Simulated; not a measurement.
MoS₂:
```yaml
crystal:
  lattice:
    - [3.17222, 0.00000, 0.00000]
    - [-1.58611, 2.74722, 0.00000]
    - [0.00000, 0.00000, 6.86884]
  atoms:
    - { symbol: Mo, position: [0.00000, 0.00000, 0.00000] }
    - { symbol: S, position: [0.33333, 0.66667, 0.22629] }
    - { symbol: S, position: [0.33333, 0.66667, 0.77371] }
```

This is the r²SCAN+D4-relaxed structure.

Q: All from r²SCAN+D4 in a plane-wave PAW code, unless another level is named. Estimate the Bader charges.

A: Mo +1.32, S -0.66 e.

Space group P-6m2. The workflow started from a Materials Project entry (that database holds measured and hypothetical structures alike); the Crystallography Open Database copy checked does not list it. It is not the phase usual at ambient conditions (space group No. 160, 194). The cell keeps a stress of up to 0.2 GPa. The cell was relaxed with r²SCAN+D4 under the symmetry of its start; its stability against distortions is not shown here. No spin polarisation was allowed.

Potentials: the later of the program's two PAW sets.
